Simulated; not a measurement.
VO2:
```cif
data_O4V2
_chemical_formula_sum 'V2 O4'
_space_group_name_H-M_alt 'P 1'
_space_group_IT_number 1
_cell_length_a 4.53652
_cell_length_b 4.53652
_cell_length_c 2.80395
_cell_angle_alpha 90.000
_cell_angle_beta 90.000
_cell_angle_gamma 90.000
loop_
_space_group_symop_operation_xyz
  'x, y, z'
loop_
_atom_site_label
_atom_site_type_symbol
_atom_site_fract_x
_atom_site_fract_y
_atom_site_fract_z
_atom_site_occupancy
V1 V 0.00000 0.00000 0.00000 1
V2 V 0.50000 0.50000 0.50000 1
O1 O 0.29898 0.29898 0.00000 1
O2 O 0.70102 0.70102 0.00000 1
O3 O 0.20102 0.79898 0.50000 1
O4 O 0.79898 0.20102 0.50000 1
```
The run is spin-polarised; directions of the spins, atom by atom: ↓ ↓ 0 0 0 0.

Relaxed with PBEsol.

Which orbitals make up the states near the Fermi level in PBEsol (plane waves, PAW)?

Within 0.5 eV of the Fermi level: V 3d 83 %, O 2p 15 %. Projections are on Löwdin-orthogonalised atomic valence shells; empty p or d shells of many metals are not among them.

Tabulate the density of states.

States/eV per cell of 6 atoms, in 0.25 eV bins, energy from the Fermi level.

```csv
E (eV),total,O 2p,V 3d,O 2s
-7.85,0.24,0.16,0.05,0.00
-7.60,0.97,0.66,0.24,0.01
-7.35,1.81,1.25,0.46,0.02
-7.10,3.59,2.52,0.90,0.02
-6.85,5.55,4.00,1.31,0.03
-6.60,6.76,4.93,1.59,0.02
-6.35,6.68,4.84,1.65,0.02
-6.10,3.88,2.76,1.02,0.02
-5.85,2.87,2.04,0.74,0.03
-5.60,4.39,3.13,1.11,0.05
-5.35,4.17,3.10,0.92,0.06
-5.10,3.95,3.04,0.74,0.06
-4.85,4.40,3.47,0.74,0.07
-4.60,5.18,4.31,0.66,0.06
-4.35,5.15,4.35,0.61,0.05
-4.10,4.17,3.45,0.58,0.04
-3.85,4.84,4.01,0.70,0.03
-3.60,4.79,3.89,0.79,0.02
-3.35,5.19,4.32,0.77,0.02
-3.10,3.70,3.13,0.51,0.02
-2.85,4.32,3.78,0.47,0.02
-2.60,4.51,4.11,0.34,0.02
-2.35,2.80,2.61,0.15,0.01
-2.10,1.19,1.12,0.06,0.00
-1.85,0.68,0.64,0.03,0.00
-1.60,0.21,0.19,0.02,0.00
-1.35,0.00,0.00,0.00,0.00
-1.10,0.06,0.00,0.05,0.00
-0.85,0.65,0.06,0.57,0.00
-0.60,1.97,0.22,1.73,0.01
-0.35,2.61,0.40,2.17,0.01
-0.10,2.97,0.47,2.46,0.01
0.15,3.14,0.51,2.57,0.02
0.40,4.92,0.70,4.14,0.02
0.65,6.11,0.91,5.11,0.02
0.90,5.20,0.91,4.20,0.02
1.15,5.03,1.04,3.89,0.02
1.40,4.74,0.97,3.68,0.02
1.65,4.12,0.64,3.41,0.02
1.90,2.88,0.57,2.24,0.01
2.15,2.63,0.63,1.92,0.02
2.40,1.63,0.26,1.20,0.12
2.65,1.93,0.32,1.38,0.17
2.90,1.48,0.27,1.03,0.13
3.15,2.85,0.44,2.04,0.28
3.40,3.26,0.65,2.25,0.27
3.65,2.65,0.63,1.77,0.17
3.90,4.27,1.20,2.76,0.19
4.15,3.22,0.94,2.07,0.13
4.40,3.73,1.13,2.39,0.12
4.65,3.04,1.01,1.89,0.07
```

Space group P4_2/mnm (rutile). This is a known high-temperature phase of the composition, computed here at zero pressure and temperature. The PBEsol relaxation kept the symmetry of its start; whether a distortion lowers the energy is not shown. Magnetic state: ferromagnetic, chosen from 5 collinear starts compared on coarse meshes (ties went to the first, and starts can fall back to one state), not a proven ground state. No Hubbard U is applied. The compound may be a true metal, but semilocal functionals without U, or a wrong spin order, can also close a gap.

Potentials: the earlier of the program's two PAW sets. The files were generated under PBE; for other functionals the program regenerates the frozen cores, and for LDA and PBEsol the local potential too.
